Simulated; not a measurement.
**YBiO3: a bulk modulus from differences**

It was reached by relaxing an invented guess, and it needn't be the stable form of this composition.

All numbers below come from DFT PBE, scalar-relativistic, plane waves, PAW. Plane waves to 420 eV, a 6×6×6 mesh through Γ for the 5-atom cell and 0.02 eV Gaussian smearing; no spin polarisation.

```cif
data_structure
_symmetry_space_group_name_H-M 'R3m:H'
_symmetry_Int_Tables_number 160
_cell_length_a 6.2617
_cell_length_b 6.2617
_cell_length_c 8.0929
_cell_angle_alpha 90.000
_cell_angle_beta 90.000
_cell_angle_gamma 120.000
_cell_volume 274.80
loop_
_atom_site_label
_atom_site_type_symbol
_atom_site_symmetry_multiplicity
_atom_site_Wyckoff_symbol
_atom_site_fract_x
_atom_site_fract_y
_atom_site_fract_z
_atom_site_occupancy
Y1 Y 3 a 0.33333 0.66667 0.38833 1
Bi1 Bi 3 a 0.33333 0.66667 0.99891 1
O1 O 9 b 0.03398 0.51699 0.17012 1
```

The cell was set to several volumes, with shape and atoms relaxed at each where symmetry leaves them free. Pressure is positive in compression, and energies count from the lowest row.

```csv
row,V (Å³/atom),P (GPa),ΔE (meV/atom),gap on mesh (eV)
1,16.122,9.78,61.4,2.79
2,16.671,6.89,33.1,2.87
3,17.221,?,?,?
4,17.771,2.02,3.4,3.00
5,18.320,0.01,0.0,3.05
6,18.870,-1.72,3.0,3.10
7,19.419,-3.19,11.5,3.14
8,20.152,-4.80,29.8,3.20
```

Task: Find B = −V·ΔP/ΔV from rows 4 and 6 and from rows 1 and 2, and from the two its slope B′ and its value B0 at zero pressure.

Result: Rows 4 and 6 give −(17.771 + 18.870)/2 × (-1.72 − (2.02))/(18.870 − 17.771) = 62.3 GPa at a mean pressure of 0.15 GPa. Rows 1 and 2 give −(16.122 + 16.671)/2 × (6.89 − (9.78))/(16.671 − 16.122) = 86.3 GPa at a mean pressure of 8.33 GPa. So B′ = (86.3 − 62.3)/(8.33 − (0.15)) = 2.93 and B0 = 62.3 − 2.93 × (0.15) = 61.9 GPa. A third-order Birch–Murnaghan fit to all the energies gives B0 = 60.9 GPa and B′ = 3.6.

Task: Estimate the pressure and energy of row 3.

Result: From row 5, V0 = 18.320 × (1 + (0.01)/61.9) = 18.323 Å³/atom. Murnaghan's form P = (B0/B′)·[(V0/V)^B′ − 1] gives (61.9/2.93) × [(18.323/17.221)^2.93 − 1] = 4.21 GPa; the computed pressure is 4.31 GPa, so the estimate is off by -0.10 GPa. The work of compression from row 4, with the mean of the two pressures, gives ΔE = 3.4 + (4.21 + 2.02)/2 × (17.771 − 17.221)/160.2 × 1000 = 14.1 meV/atom (1 eV/Å³ = 160.2 GPa); the computed value is 14.1 meV/atom.

Task: Fit the gap against pressure through the other rows and estimate it at the computed pressure of row 3.

Result: Over the 7 rows the mean pressure is 1.2843 GPa and the mean gap is 3.021 eV. The sums of products of deviations are S_xx = 171.8 and S_xy = -4.72, so the slope is -4.72/171.8 = -0.02747 (r = -1.00, rms misfit 0.01 eV). At 4.31 GPa the line gives 3.021 + (-0.02747) × (4.31 − 1.2843) = 2.94 eV. The computed value is 2.94 eV, so the line is off by 0.00 eV, no more than the largest miss among the fitted rows (0.01 eV).

These runs have no spin–orbit coupling, which can matter for Bi. Kohn–Sham gaps at this level usually fall short of measured ones. The missing spin–orbit coupling can work the other way here. All volumes keep the k mesh of the relaxed cell. A later test with randomly moved atoms came back to the same energy, though modes that don't fit the test's cell weren't probed.

Wall-clock times with 5 atoms in the input, where recorded: PBE cell relaxation, 33 s; PBE fixed-volume relaxation (7 runs), 35 to 45 s each. They ran on one thread of Arm Neoverse V2. Launch command: `dft run input.yaml --threads 1 --pin off --max-ram 2560MiB --backend cpu --events-out ev --progress --plain --runs-dir out`. Each time covers all that its run computed. The hosts were shared, and the program was a development build.
